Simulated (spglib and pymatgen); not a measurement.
## In$_{2}$O$_{3}$ structure problem

Space group R-3c, hexagonal axes (No. 167); a = 5.5162 Å, b = 5.5162 Å, c = 14.5911 Å, α = 90.00°, β = 90.00°, γ = 120.00°

```tsv
atom	site	symmetry	x	y	z
In	12c	3.	0.0000	0.0000	0.1429
O	18e	.2	0.2965	0.2965	0.7500
```

Task: List the spots of the zero-order Laue zone for the beam along [100].

Result: one of each Friedel pair, out to 0.88 1/Å (kinematic intensities, thin crystal, no double diffraction; above 0.5 % of the strongest):

```csv
hkl,g (1/Å),d (Å),I (%)
012,0.250,3.997,15
0 1 -4,0.345,2.899,100
006,0.411,2.432,6.3
0 2 -2,0.441,2.270,1.8
024,0.500,1.998,77
018,0.587,1.704,27
030,0.628,1.592,92
0 2 -8,0.690,1.450,12
0 1 -10,0.717,1.395,36
036,0.751,1.332,3.2
0 3 -6,0.751,1.332,3.2
0 2 10,0.803,1.245,21
0 0 12,0.822,1.216,0.7
042,0.848,1.179,5.4
0 4 -4,0.881,1.135,12
```

The structure is the DFT-relaxed one (GGA, GGA+U or r2SCAN) of Materials Project entry mp-22323. (spglib and pymatgen; tolerance 0.01 Å.)
